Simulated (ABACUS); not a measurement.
A self-consistent single point of WSe2 (P6_3/mmc, 12 atoms in the cell; from Materials Project mp-1821, changed as shown).

```
WSe2
1.0
    3.38633     0.00000     0.00000
    0.00000     5.86529     0.00000
    0.00000     0.00000    14.01193
W Se
4 8
Cartesian
  1.69316   0.97755  10.50895
  0.00000   1.95510   3.50298
  0.00000   3.91020  10.50895
  1.69316   4.88774   3.50298
  0.00000   1.95510  12.20439
  1.69316   0.97755   1.80754
  1.69316   0.97755   5.19843
  0.00000   1.95510   8.81351
  1.69316   4.88774  12.20439
  0.00000   3.91020   1.80754
  0.00000   3.91020   5.19843
  1.69316   4.88774   8.81351
```

Level of theory: PBE, numerical atomic orbitals TZDP (confined pseudo-atomic orbitals with Gaussian additions; energy shift 0.01 Ry), PseudoDojo 0.5 standard norm-conserving PBE (tails mended) pseudopotentials in ABACUS.

ABACUS settings:

| setting | value |
|---|---|
| basis | TZDP numerical atomic orbitals, energy shift 0.01 Ry |
| KPT | Gamma 6 4 2 0 0 0 |
| basis_type | lcao |
| dft_functional | PBE |
| ecutwfc | 100 Ry |
| smearing_method | fd |
| smearing_sigma | 0.00367493 Ry |
| potentials | PseudoDojo 0.5 standard norm-conserving PBE (tails mended) |
| symmetry | 1 |
| symmetry_prec | 1e-05 |
| ks_solver | genelpa |
| scf_nmax | 100 |
| scf_thr | 1.0e-06 |
| mixing_type | broyden |

Results:

- Number of valence electrons: 184
- Number of bands: 111
- Number of k-points after the program's reduction: 24
- Size of the basis: 468
- Number of SCF iterations: 10
- Free energy E − TS: -34652.8551 eV
- Top of the valence band (on the code's own zero): 11.00 eV
- Gap on the k-point mesh: 1.24 eV
- Pressure: -4.83 GPa
- Largest force (vector length): 0.456 eV/Å

Forces (eV/Å):
```csv
atom,Fx,Fy,Fz
W1,0.000,0.001,0.000
W2,0.000,-0.001,0.000
W3,0.000,0.001,0.000
W4,0.000,-0.001,0.000
Se5,0.000,-0.002,-0.456
Se6,0.000,0.002,0.456
Se7,0.000,0.002,-0.456
Se8,0.000,-0.002,0.456
Se9,0.000,-0.002,-0.456
Se10,0.000,0.002,0.456
Se11,0.000,0.002,-0.456
Se12,0.000,-0.002,0.456
```

Stress (GPa, positive for compression):
```
-5.10   0.00   0.00
 0.00  -5.10   0.00
 0.00   0.00  -4.28
```

The gap is read on the k-point mesh of the run and can differ from the gap over the whole zone at this level.

For comparison: a first run was changed to give this one (lattice scaled by 1.02), and from it to this one the free energy goes up by 12.8 meV/atom, the pressure goes from 2.17 to -4.83 GPa, the largest force goes from 0.480 to 0.456 eV/Å and the gap on the mesh goes from 1.276 to 1.241 eV.

Spin-orbit coupling is left out, which matters for bands and gaps with elements this heavy. The atom-centred basis is finite, which shifts total energies, pressures, gaps and forces against plane waves. The structure comes from a collection of computed structures, made at another level of theory; the collection holds predicted forms beside known ones.

Cost on one core: about 2.5 core-minutes (a rough figure).

The atomic orbitals were generated for these runs; they are not ABACUS's published sets and were checked against plane waves on a few crystals only.

“Tails mended”: in these copies of the files the far tail of each local potential was reset to the Coulomb form.
